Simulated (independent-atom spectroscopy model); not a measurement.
# Data sheet for Cr₂Te₃ from an independent-atom model

Density 6.28 g/cm³ (from a DFT-relaxed cell); formula mass 487 g/mol; mass fractions Cr 21.4 %, Te 78.6 %.

**X-ray fluorescence.** Simulated primary fluorescence of a thick homogeneous sample (Sherman equation, xraylib cascade cross sections); no secondary enhancement or detector response. Only a fixed set of main lines is modelled (Kα, Kβ; from Sc Lℓ, Lη, Lα, Lβ1-4,6,15, Lγ1-3; from Gd Mα and Mβ, which are rough), and Siegbahn partners within 80 eV are merged at their weighted mean. Lines under 1 keV or 0.3 % are left out.

Conditions: 59.54 keV photons, incidence 60°, take-off 40° from the surface.

| energy (keV) | assignment | relative intensity | depth (μm) |
| --- | --- | --- | --- |
| 3.768 | Te Lα1,2 | 0.36 | 2.9 |
| 27.202 | Te Kα2 | 52.8 | 72 |
| 27.472 | Te Kα1 | 100.0 | 73 |
| 30.978 | Te Kβ1,3 | 35.3 | 91 |
| 31.704 | Te Kβ2 | 7.3 | 94 |

The depth is the 1/e sampling depth of each line in this geometry.

**Photoelectron survey.** Simulated survey. Each area is atoms × Dirac-Hartree-Slater cross section × dipole angular factor (unpolarised light) × TPP-2M mean free path, with flat transmission and tabulated elemental binding energies, so there are no chemical shifts. The TPP-2M gap parameter is set to 0, which shortens the paths if the solid is an insulator. At this photon energy non-dipole terms are ignored and TPP-2M is extrapolated. Listed are full shells bound by more than 14 eV, with kinetic energy above 150 eV and area above 1 % of the strongest (a doublet is listed only if both partners pass the cuts on binding and kinetic energy, and then whole if its stronger partner passes 1 %); Auger lines and the 2s levels of N, O and F are left out, and shallow levels are bands in real solids.

Conditions: photon energy 5414.7 eV, 54.7° between source and analyser.

```
binding energy (eV)  assignment  relative intensity
               40.4    Te 4d5/2                 3.3
               41.9    Te 4d3/2                 2.3
               42.2       Cr 3p                 1.3
               74.1       Cr 3s                 1.8
              103.3       Te 4p                14.6
              169.4       Te 4s                 6.1
              573.0    Te 3d5/2                20.3
              574.1    Cr 2p3/2                 6.5
              583.4    Te 3d3/2                14.5
              583.8    Cr 2p1/2                 3.5
              696.0       Cr 2s                11.7
              820.8    Te 3p3/2                44.9
              870.8    Te 3p1/2                24.7
             1006.0       Te 3s                24.3
             4341.0    Te 2p3/2               100.0
             4612.0    Te 2p1/2                44.9
             4939.0       Te 2s                19.0
```

**Core-loss edges.** Calculated core-loss signals from Born partial cross sections, each subshell integrated from its own tabulated edge; fine structure, white lines and giant resonances are missing. Listed are K, p, d and f edges from 35 to 3200 eV; where a pair is split by more than 0.35 of the window only the lower edge is given, and overlap of windows is ignored.

Conditions: 100 keV beam, collection semi-angle 10 mrad, window 200 eV.

```tsv
edge (eV)	assignment	relative intensity	cross section (b)
40	Te N4,5	100.0	898000
42	Cr M2,3	6.7	90200
103	Te N2,3	2.1	19200
573	Te M4,5	1.6	14400
574	Cr L2,3	0.47	6300
821	Te M2,3	0.12	1080
```

**X-ray optical constants.** Computed refractive index n = 1 − δ + iβ (Henke tables, independent atoms, no near-edge structure). The attenuation length counts photoabsorption alone, and no critical angle is given where β exceeds 0.3 δ.

| hν (eV) | δ | β | attenuation length (μm) | critical angle (°) |
| --- | --- | --- | --- | --- |
| 65.9 | 4.706e-03 | 8.154e-02 | 0.0184 | – |
| 183.3 | 1.274e-02 | 3.049e-03 | 0.177 | 9.15 |
| 929.7 | 9.282e-04 | 6.411e-04 | 0.166 | – |
| 1486.7 | 4.489e-04 | 1.437e-04 | 0.462 | – |
| 2240 | 2.016e-04 | 3.495e-05 | 1.26 | 1.15 |
| 2984.3 | 1.114e-04 | 1.261e-05 | 2.62 | 0.855 |
| 5414.7 | 3.415e-05 | 7.138e-06 | 2.55 | 0.473 |
| 7330 | 2.010e-05 | 2.923e-06 | 4.60 | 0.363 |
| 7860 | 1.761e-05 | 2.268e-06 | 5.54 | 0.340 |
| 17479.3 | 3.565e-06 | 1.140e-07 | 49.5 | 0.153 |

The total electron density is 1.58 per Å³.
